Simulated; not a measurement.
Ti3O5:
```
CELL_PARAMETERS angstrom
      1.88002    -4.87004     0.00000
      1.88002     4.87004     0.00000
      0.00000     0.00000     9.91271
ATOMIC_POSITIONS crystal
  Ti 0.69983 0.30017 0.75000
  Ti 0.30017 0.69983 0.25000
  Ti 0.36917 0.63083 0.55604
  Ti 0.63083 0.36917 0.44396
  Ti 0.63083 0.36917 0.05604
  Ti 0.36917 0.63083 0.94396
  O  0.73289 0.26711 0.25000
  O  0.26711 0.73289 0.75000
  O  0.44877 0.55123 0.37590
  O  0.55123 0.44877 0.62410
  O  0.55123 0.44877 0.87590
  O  0.44877 0.55123 0.12410
  O  0.81835 0.18165 0.93214
  O  0.18165 0.81835 0.06786
  O  0.18165 0.81835 0.43214
  O  0.81835 0.18165 0.56786
```
The run started spin-polarised and ended ferromagnetic, with 3.44 μB per cell.

Relaxed with PBEsol. Special points in fractions of this cell's reciprocal vectors: Γ (0.000, 0.000, 0.000); Y (-0.500, 0.500, 0.000); C0 (-0.287, 0.713, 0.000); Σ0 (0.287, 0.287, 0.000); Z (0.000, 0.000, 0.500); A0 (0.287, 0.287, 0.500); E0 (-0.287, 0.713, 0.500); T (-0.500, 0.500, 0.500); S (0.000, 0.500, 0.000); R (0.000, 0.500, 0.500).

List the band energies nearest the Fermi level at these points for PBEsol (plane waves, PAW).

In eV from the Fermi level; about four levels below and three above (degenerate sets whole), none deeper than 8.9 eV; points with the same levels are listed once.

| k | below | above |
|---|---|---|
| Γ ↑ | -0.55 -0.55 -0.50 -0.07 | 0.01 0.17 0.34 |
| Y ↑ | -0.58 -0.36 -0.21 -0.03 | 0.03 0.40 0.64 |
| C0 ↑ | -4.22 -0.70 -0.31 -0.17 | 0.30 0.36 0.37 |
| Z ↑ | -0.56 -0.56 -0.29 -0.29 | 0.10 0.10 0.47 0.47 |
| A0 ↑ | -4.45 -4.45 -0.43 -0.43 | 0.03 0.03 0.37 0.37 |
| T ↑ | -0.39 -0.39 -0.01 -0.01 | 0.60 0.60 0.63 0.63 |
| S ↑ | -3.98 -0.71 -0.30 -0.14 | 0.17 0.42 0.42 |
| R ↑ | -4.08 -4.08 -0.44 -0.44 | 0.00 0.00 0.37 0.37 |
| Γ ↓ | -4.38 -4.25 -4.20 -3.76 | 0.06 0.09 0.17 |
| Y ↓ | -4.35 -3.91 -0.06 -0.02 | 0.15 0.46 0.59 |
| C0 ↓ | -4.46 -4.39 -4.20 -0.17 | 0.28 0.31 0.77 |
| Z ↓ | -4.40 -4.40 -4.26 -4.26 | 0.06 0.06 0.39 0.39 |
| A0 ↓ | -4.49 -4.49 -4.40 -4.40 | 0.10 0.10 0.52 0.52 |
| T ↓ | -4.58 -4.58 -4.58 -4.58 -4.24 -4.24 | 0.05 0.05 0.19 0.19 |
| S ↓ | -4.42 -4.16 -3.97 -0.12 | 0.14 0.53 0.67 |
| R ↓ | -4.33 -4.33 -4.05 -4.05 | 0.13 0.13 0.48 0.48 |

Space group Cmcm. The workflow started from a Materials Project entry (that database holds measured and hypothetical structures alike); the Crystallography Open Database files this formula in space group No. 63, but the cells were not matched. Its standing as an ambient phase is unchecked. The cell was relaxed with PBEsol under the symmetry of its start; its stability against distortions is not shown here. Magnetic state: ferromagnetic, chosen from 3 collinear starts compared on coarse meshes (ties went to the first, and starts can fall back to one state), not a proven ground state: one antiferromagnetic start ended marginally lower in energy. No Hubbard U is applied. The compound may be a true metal, but semilocal functionals without U, or a wrong spin order, can also close a gap.

Potentials: the later of the program's two PAW sets.
